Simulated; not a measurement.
The relaxed structure here is a generated cell of BP: the first start was made by placing the elements on the sites of a structure type, and the end was not matched to a known phase here, so it may be hypothetical. Known forms of BP include space group No. 216.

One stationary structure of BP. Calculation: PBEsol (plane waves to 420 eV, PAW, scalar-relativistic).

```
CELL_PARAMETERS angstrom
      2.86631     0.00000     0.00000
      0.00000     2.86631     0.00000
      0.00000     0.00000     5.14510
ATOMIC_POSITIONS crystal
  B  0.50000 0.50000 0.16841
  B  0.50000 0.50000 0.83159
  P  0.00000 0.00000 0.28571
  P  0.00000 0.00000 0.71429
```

### Question
Determine the symmetry and give the standard cell with its independent sites.

### Answer
Space group P4/mmm (No. 123); a = 2.866 Å, b = 2.866 Å, c = 5.145 Å, α = 90.00°, β = 90.00°, γ = 90.00°

```json
[
 {"atom": "B", "site": "2h", "symmetry": "4mm", "x": "0.5000", "y": "0.5000", "z": "0.1684"},
 {"atom": "P", "site": "2g", "symmetry": "4mm", "x": "0.0000", "y": "0.0000", "z": "0.2857"}
]
```

### Question
Give the shortest distances between elements (the closest pairs, up to four, under 3.6 Å).

### Answer
B–B 1.73 Å; B–P 2.11 Å; P–P 2.21 Å.

* **Volume per atom**: 10.57 Å³
* **Band gap**: no gap (metallic)
* **Density of states at the Fermi level**: about 0.31 states/eV/atom (0.05 eV Fermi–Dirac broadening, 16×16×9 k-mesh)

No spin polarisation in the result.

The run could not lose the symmetry of its start, so the end can be a saddle point.

It was reached from a disturbed copy of a P4/mmm (No. 123) cell, against which it lies -0.25 eV/atom.
